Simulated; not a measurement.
Input file for the program:

Input:
```yaml
crystal:
  lattice:
    - [-1.3928782021, 1.3928782021, 1.3928782021]
    - [1.3928782021, -1.3928782021, 1.3928782021]
    - [1.3928782021, 1.3928782021, -1.3928782021]
  atoms:
    - { symbol: Fe, position: [0.0, 0.0, 0.0], spin: 2.14 }
kpoints:
  mp_grid: { grid: [20, 20, 20] }
  band_path:
    path:
      - [[0.0, 0.0, 0.0], [0.5, -0.5, 0.5], [0.0, 0.0, 0.5], [0.0, 0.0, 0.0], [0.25, 0.25, 0.25], [0.5, -0.5, 0.5]]  # Γ-H-N-Γ-P-H
      - [[0.25, 0.25, 0.25], [0.0, 0.0, 0.5]]  # P-N
    npoints: 18
basis: { xc_grid: 2 }
hamiltonian:
  xc: pbesol
  pseudopotentials: { kind: paw }
magnetization: { spin_polarized: true }
scf:
  n_extra_bands: 10
  convergence: { dr2_threshold: 0.0000000001 }
  occupations: { method: gaussian, width: 0.1 }
checkpoint: { write: metal.run }
output:
  forces: true
  stress: true
  eigenvalues: true
  cutoff_correction: 700 eV
  dos:
    e_range: [-15.0, 12.0]
    de: 0.05
    nscf_kmesh: { grid: [31, 31, 31] }
    projected: { site_lists: { cell: [Fe] } }
```

Output (shortened):

```
Pseudopotential: Fe, paw, valence charge 16
Functional definition: PBEsol
Crystal: 1 atoms, lattice volume = 10.809 Å³
Basis set: ecut = 420 eV, 201 PW (Γ), exchange–correlation on 36×36×36 points (8 copies of the dense FFT grid, shifted against one another)
Bands: 18, of which v1, the nominal top of the filled ones, is band 8 counted from 1 (7 counted from 0)
Symmetry: 48 space group operations
Space group: Im-3m (ITA 229), of the structure as read, at distance tolerance 2.2e-5 Å
k-points: 256 of 8000
Starting moments: Σ|m| = 2.14 μB on 1 of 1 site
SCF iter   1: F=—  HF=-4449.144034 eV  |F-HF|=—  |Δ(HF+E_count)|=         —  Δρ=1.11e-1 (↑8.16e-2 ↓1.11e-1)  dr2=2.44e0  dr2_m=7.93e-2  M=1.989 μB ∫|m|=2.007 μB  β_m=0.30  ethr=3.10e-3  ⟨swp⟩=5.0  Hψ=42040  notcnv=0  defer=330
Mixer restart at iter 1: flushing history
preconditioner: auto → none
SCF iter   2: F=—  HF=-4448.175025 eV  |F-HF|=—  |Δ(HF+E_count)|=   9.69e-1  Δρ=6.27e-2 (↑6.27e-2 ↓3.14e-2)  dr2=7.85e-2  dr2_m=2.05e-1  M=2.147 μB ∫|m|=2.197 μB  β_m=0.28  ethr=3.10e-3  ⟨swp⟩=3.5  Hψ=21056  notcnv=0  defer=1989
SCF iter   3: F=—  HF=-4448.406768 eV  |F-HF|=—  |Δ(HF+E_count)|=   2.32e-1  Δρ=3.19e-2 (↑3.19e-2 ↓2.86e-2)  dr2=3.98e-3  dr2_m=8.75e-2  M=2.105 μB ∫|m|=2.158 μB  β_m=0.60  ethr=4.90e-4  ⟨swp⟩=3.1  Hψ=17148  notcnv=0  defer=1983
SCF iter   4: F=—  HF=-4448.822534 eV  |F-HF|=—  |Δ(HF+E_count)|=   4.16e-1  Δρ=1.48e-2 (↑1.48e-2 ↓2.79e-3)  dr2=2.00e-2  dr2_m=5.12e-3  M=2.096 μB ∫|m|=2.171 μB  β_m=0.80  ethr=2.49e-5  ⟨swp⟩=2.3  Hψ=17087  notcnv=0  defer=1984
SCF iter   5: F=—  HF=-4448.851605 eV  |F-HF|=—  |Δ(HF+E_count)|=   2.91e-2  Δρ=2.66e-3 (↑2.51e-3 ↓2.66e-3)  dr2=1.72e-3  dr2_m=1.92e-5  M=2.086 μB ∫|m|=2.169 μB  β_m=0.76  ethr=2.49e-5  ⟨swp⟩=2.5  Hψ=16789  notcnv=0  defer=1973
SCF iter   6: F=—  HF=-4448.851037 eV  |F-HF|=—  |Δ(HF+E_count)|=   5.68e-4  Δρ=2.42e-4 (↑2.18e-4 ↓2.42e-4)  dr2=1.02e-5  dr2_m=2.18e-6  M=2.082 μB ∫|m|=2.164 μB  β_m=0.88  ethr=1.07e-5  ⟨swp⟩=1.0  Hψ=10503  notcnv=0  defer=1967
SCF iter   7: F=—  HF=-4448.851051 eV  |F-HF|=—  |Δ(HF+E_count)|=   1.35e-5  Δρ=5.08e-5 (↑2.90e-5 ↓5.08e-5)  dr2=4.47e-7  dr2_m=1.30e-8  M=2.081 μB ∫|m|=2.164 μB  β_m=0.94  ethr=6.35e-8  ⟨swp⟩=2.2  Hψ=12802  notcnv=0  defer=1967
SCF iter   8: F=—  HF=-4448.851051 eV  |F-HF|=—  |Δ(HF+E_count)|=   6.87e-8  Δρ=1.68e-5 (↑8.62e-6 ↓1.68e-5)  dr2=4.67e-8  dr2_m=1.70e-9  M=2.082 μB ∫|m|=2.164 μB  β_m=0.97  ethr=2.80e-9  ⟨swp⟩=1.1  Hψ=9299  notcnv=0  defer=1967
SCF iter  10: F=-4448.851051 eV  HF=-4448.851051 eV  |F-HF|=2.46e-11  |Δ(HF+E_count)|=  9.28e-11  Δρ=3.78e-7 (↑3.78e-7 ↓2.65e-7)  dr2=3.07e-11  dr2_m=4.05e-13  M=2.082 μB ∫|m|=2.164 μB  ethr=1.00e-12  ⟨swp⟩=7.0  Hψ=42654  notcnv=0
SCF 1 converged in 10 iterations: F = -4448.851051 eV  dr2 = 3.07e-11
NSCF: frozen V_eff on 110 k-points
NSCF: frozen V_eff on 816 k-points
SCF converged after 10 iterations
Magnetization: 2.0815 μB (9.0408 up, 6.9592 down)
Absolute magnetization: 2.1641 μB (∫|ρ↑−ρ↓|, with the PAW one-centre terms)
Spin contamination: 0.0276 ħ² per cell (⟨S²⟩ above its minimum at these occupations)
Per-site moments (μB) at R_I (Å): [(2.107017736802911, 0.9951710236018612)]
Free energy (F): -4448.851051 eV
Harris-Foulkes:  -4448.851051 eV  (|F-HF|=2.46e-11)
Internal energy: -4448.847173 eV  (E = F + TS)
E sigma→0 (E₀):  -4448.849112 eV
Entropy (-TS):   -0.003878 eV (-3.878 meV/atom)
Estimated correction to a cutoff of 700 eV: -0.002938 eV
Fermi energy:    19.562286 eV
--- Per-component energies (eV) ---
  E_band       = -195.985608
  E_kinetic    = 352.262426
  E_local      = -2002.054147  (includes V_loc(G=0)·N_el)
  E_nonlocal   = 218.892393
  E_hartree    = 841.939569
  E_xc         = -117.758707
  E_vxc        = -152.284579  (∫ρ·V_xc dr)
  E_paw        = -1334.463571  (= ΣΔE_a)
  E_vpaw       = -296.681292  (= ΣTr[D̂ρ^β])
  E_aug_tail   = 0.000777  (compensation charges beyond the density's cutoff)
  E_ewald      = -2407.845115
  E_core_change = 0.179202  (= ΣΔE_core)
  E_smearing   = -0.003878  (= −TS)
  E_closure    = 0.000000  (closes the sum)
  Σ components = -4448.851051   (vs F -4448.851051, Δ=0.00e0)
  [band-id]    e_kinetic+e_local+e_nonlocal+2·e_hartree+e_vxc+e_vpaw+e_augmentation_tail = -195.985284   (vs E_band -195.985608, Δ=3.24e-4)
--- Forces (eV/Å), atoms counted from 1 ---
  atom   1  Fe     0.00000000     0.00000000     0.00000000
  max |Σ_I F_I| component: 0.0 eV/Å
--- Stress (GPa, compression-positive) ---
        0.009106       0.000000       0.000000
        0.000000       0.009106       0.000000
        0.000000       0.000000       0.009106
  P = ⅓ Tr σ = 0.0091 GPa (0.091 kbar)
--- Band table (eV; the first three rows and the last of 512) ---
  k-point 0 ↑: bands = ["-68.2854", "-34.1611", "-34.1611", "-34.1611", "10.6335", "17.1400", "17.1400", "17.1400", "18.5083", "18.5083", "44.2263", "44.2263", "44.2263", "50.0877", "50.0877", "52.5938", "52.5938", "52.5938"]
  k-point 1 ↑: bands = ["-68.2829", "-34.1736", "-34.1652", "-34.1612", "10.7421", "17.1085", "17.1375", "17.2008", "18.4757", "18.5108", "43.6395", "44.1145", "44.1954", "49.6491", "50.4387", "51.1842", "51.3888", "52.8285"]
  k-point 2 ↑: bands = ["-68.2759", "-34.2098", "-34.1770", "-34.1612", "11.0623", "17.0176", "17.1219", "17.3796", "18.3957", "18.5188", "42.1723", "43.7001", "44.1134", "49.1229", "49.3947", "49.7963", "51.6143", "53.5178"]
  k-point 255 ↓: bands = ["-65.6277", "-32.1106", "-32.1106", "-32.1106", "16.0720", "16.0720", "21.8767", "21.8767", "21.8767", "29.9850", "29.9850", "29.9850", "36.8044", "36.8044", "42.2595", "58.3907", "69.0765", "69.0765"]
```

Cost: very roughly 25 core-seconds on shared cores.

The cell was relaxed with PBEsol under the symmetry of its start. The final state is ferromagnetic, chosen from 3 collinear starts compared on coarse meshes (ties went to the first, and starts can fall back to one state), not a proven ground state. Textbook magnetic order: ferromagnetic.

Potentials: the later of the program's two PAW sets.

The program is a plane-wave DFT code.
